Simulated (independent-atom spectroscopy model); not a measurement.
## Bi₂Te₂Pb₅S₆: electron backscattering and penetration

Material: Bi₂Te₂Pb₅S₆, density 7.417 g/cm³ (from a cell in the Crystallography Open Database). Monte Carlo simulation with 6000 electron tracks, free-atom Dirac elastic cross sections and the Joy-Luo stopping power; no straggling, secondaries or channelling.

Beam tilt 0° from the normal.

| beam (keV) | backscatter coefficient | mean exit energy / beam energy | depth holding 99 % of tracks (nm) | median deposition depth (nm) | radius holding 90 % of exits (nm) |
| --- | --- | --- | --- | --- | --- |
| 2 | 0.41 | 0.73 | 53 | 14 | 21 |
| 7 | 0.43 | 0.75 | 280 | 79 | 130 |
| 25 | 0.45 | 0.77 | 1900 | 550 | 950 |

Run: 0.90 s of CPU time on 1 thread of Intel(R) Xeon(R) Processor @ 2.60GHz (shared host), peak memory 0.87 GiB.
